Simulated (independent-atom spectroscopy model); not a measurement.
HfTlCuSe₃: electron backscattering and penetration

Material: HfTlCuSe₃, density 7.787 g/cm³ (from a DFT-relaxed cell). Monte Carlo simulation with 6000 electron tracks, free-atom Dirac elastic cross sections and the Joy-Luo stopping power; no straggling, secondaries or channelling.

Input settings:

```yaml
task: "sem"
elements: ["Hf", "Tl", "Cu", "Se"]
counts: [1, 1, 1, 3]
density: 7.787   # g/cm^3
beam_energy: [15, 20, 30]   # keV
tilt: 0   # deg
```

Beam tilt 0° from the normal.

```
beam (keV)  backscatter coefficient  mean exit energy / beam energy  depth holding 99 % of tracks (nm)  median deposition depth (nm)  radius holding 90 % of exits (nm)
        15                     0.43                            0.74                                810                           230                                430
        20                     0.42                            0.75                               1300                           370                                690
        30                     0.42                            0.75                               2500                           700                               1300
```

Run: 2.1 s of CPU time on 1 thread of Intel(R) Xeon(R) Processor @ 2.60GHz (shared host), peak memory 0.87 GiB.
